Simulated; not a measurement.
SiMo₂C:
```
SiMo2C
1.0
    3.07073     0.00000     0.00000
   -1.53536     2.65933     0.00000
    0.00000     0.00000    12.33595
Si Mo C
2 4 2
Cartesian
  1.53536   0.88644   3.08399
  0.00000   1.77289   9.25196
  1.53536   0.88644  11.18741
  0.00000   1.77289   1.14855
  0.00000   1.77289   5.01943
  1.53536   0.88644   7.31652
  0.00000   0.00000   0.00000
  0.00000   0.00000   6.16798
```

Relaxed with PBEsol. Special points in fractions of this cell's reciprocal vectors: Γ (0.000, 0.000, 0.000); M (0.500, 0.000, 0.000); K (0.333, 0.333, 0.000); A (0.000, 0.000, 0.500); L (0.500, 0.000, 0.500); H (0.333, 0.333, 0.500).

Problem. List the band energies nearest the Fermi level at these points for PBEsol in a plane-wave PAW code.

Solution. In eV from the Fermi level; about four levels below and three above (degenerate sets whole), none deeper than 8.9 eV; points with the same levels are listed once.

```csv
k,below,above
Γ,-0.98 -0.98 -0.61 -0.61,0.46 0.46 0.77 0.77
M,-4.36 -3.29 -3.10 -0.91,0.29 0.30 0.62
K,-2.82 -1.43 -0.55 -0.55,0.36 0.36 0.86
A,-0.81 -0.81 -0.81 -0.81,0.62 0.62 0.62 0.62
L,-3.19 -3.19 -0.50 -0.50,0.61 0.61 1.04 1.04
H,-2.18 -2.18 -0.63 -0.63,0.76 0.76 0.84 0.84
```

Space group P6_3/mmc. The start of the workflow was typed in or built on a structure type; neither database checked (COD, Materials Project) lists it. Its standing as an ambient phase is unchecked. The PBEsol relaxation kept the symmetry of its start; its stability against distortions is not shown here. The run is not spin-polarised. Scalar-relativistic: spin–orbit coupling is off unless named, which matters more the heavier the elements.

Potentials: the earlier of the program's two PAW sets. The files were generated under PBE; for other functionals the program regenerates the frozen cores, and for LDA and PBEsol the local potential too.
